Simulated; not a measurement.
A starting guess for HfO2:

```
CELL_PARAMETERS angstrom
      5.15010     0.00000     0.00000
      0.00000     5.18520     0.00000
     -0.83085     0.00000     5.27679
ATOMIC_POSITIONS crystal
  Hf 0.28000 0.04920 0.21700
  Hf 0.72000 0.54920 0.28300
  Hf 0.72000 0.95080 0.78300
  Hf 0.28000 0.45080 0.71700
  O  0.06930 0.32650 0.34290
  O  0.93070 0.82650 0.15710
  O  0.93070 0.67350 0.65710
  O  0.06930 0.17350 0.84290
  O  0.46070 0.74890 0.48880
  O  0.53930 0.24890 0.01120
  O  0.53930 0.25110 0.51120
  O  0.46070 0.75110 0.98880
```

Problem. What pressure and largest force component does DFT-r²SCAN with PAW potentials find here?

Solution. -2.6 GPa and 0.95 eV/Å.

Problem. Cell and atoms are relaxed under the start's symmetry. What changes?

Solution. The volume shrinks by 1.8 % and the energy changes by -40 meV/atom; space group P2_1/c. Structure at the end of this first relaxation, on a coarse k-mesh:
```
CELL_PARAMETERS angstrom
      5.11375     0.00000    -0.02219
      0.00000     5.18164     0.00000
     -0.84772     0.00000     5.22692
ATOMIC_POSITIONS crystal
  Hf 0.27622 0.04183 0.20825
  Hf 0.72378 0.54183 0.29175
  Hf 0.72378 0.95817 0.79175
  Hf 0.27622 0.45817 0.70825
  O  0.07009 0.33384 0.34398
  O  0.92991 0.83384 0.15602
  O  0.92991 0.66616 0.65602
  O  0.07009 0.16616 0.84398
  O  0.44795 0.75768 0.47851
  O  0.55205 0.25768 0.02149
  O  0.55205 0.24232 0.52149
  O  0.44795 0.74232 0.97851
```

The cell was relaxed with r²SCAN under the symmetry of its start. No spin polarisation was allowed. Scalar-relativistic: spin–orbit coupling is off unless named, which matters more the heavier the elements.

Potentials: the later of the program's two PAW sets.
